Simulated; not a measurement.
GaSb in space group P-6m2 (No. 187; Ga on 1a, Sb on 1f) under volume change, plane-wave PAW PBEsol, shape and atoms relaxed at each volume.

```csv
V (Å³/atom),E − E(relaxed) (meV/atom),P (GPa)
21.621,34.5,6.02
22.334,___,___
23.046,3.4,1.62
23.759,0.0,0.00
24.472,3.3,-1.39
25.185,12.5,-2.70
25.898,___,___
```

Task: Complete the blanks.

Result: 
- 25.898, E − E(relaxed) (meV/atom): 27.0
- 25.898, P (GPa): -3.70
- 22.334, E − E(relaxed) (meV/atom): 13.7
- 22.334, P (GPa): 3.39

Task: What does a third-order Birch–Murnaghan fit give for V₀, B₀ and B′?

Result: V₀ = 23.73 Å³/atom, B₀ = 51.3 GPa, B′ = 4.6.

The cell is a constructed one: a structure type filled with these elements; neither database checked (COD, Materials Project) lists it. It is not the phase usual at ambient conditions (space group No. 216). The PBEsol relaxation kept the symmetry of its start; its stability against distortions is not shown here. Scalar-relativistic: spin–orbit coupling is off unless named, which matters more the heavier the elements.

Potentials: the earlier of the program's two PAW sets. The files were generated under PBE; for other functionals the program regenerates the frozen cores, and for LDA and PBEsol the local potential too.
